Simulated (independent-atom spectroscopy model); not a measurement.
## Photoelectron survey of Dy₇Rh₃

Material: Dy₇Rh₃, density 9.459 g/cm³ (from a DFT-relaxed cell). Simulated without chemical shifts from Dirac-Slater cross sections, dipole angular factors and TPP-2M paths; analyser transmission is flat. The TPP-2M gap parameter is set to 0, which shortens the paths if the solid is an insulator. At this photon energy non-dipole terms are ignored and TPP-2M is extrapolated. Listed are full shells bound by more than 14 eV, with kinetic energy above 150 eV and area above 1 % of the strongest (a doublet is listed only if both partners pass the cuts on binding and kinetic energy, and then whole if its stronger partner passes 1 %); Auger lines and the 2s levels of N, O and F are left out, and shallow levels are bands in real solids.

Conditions: photon energy 9251.7 eV, 45° between source and analyser.

Peaks as binding energy (eV) (assignment, relative intensity): 26.3 (Dy 5p, 3.1), 49.9 (Dy 5s, 1.5), 153.6 (Dy 4d, 11.5), 293.2 (Dy 4p3/2, 14.2), 307.2 (Rh 3d5/2, 1.1), 311.9 (Rh 3d3/2, 0.77), 333.5 (Dy 4p1/2, 8.6), 414.2 (Dy 4s, 8.5), 496.5 (Rh 3p3/2, 5.8), 521.3 (Rh 3p1/2, 3.3), 628.1 (Rh 3s, 5.0), 1292.0 (Dy 3d5/2, 30.6), 1333.0 (Dy 3d3/2, 22.5), 1676.0 (Dy 3p3/2, 57.6), 1842.0 (Dy 3p1/2, 33.8), 2047.0 (Dy 3s, 29.3), 3004.0 (Rh 2p3/2, 27.9), 3146.0 (Rh 2p1/2, 15.9), 3412.0 (Rh 2s, 19.4), 7790.0 (Dy 2p3/2, 100.0), 8581.0 (Dy 2p1/2, 34.4), 9046.0 (Dy 2s, 8.6).
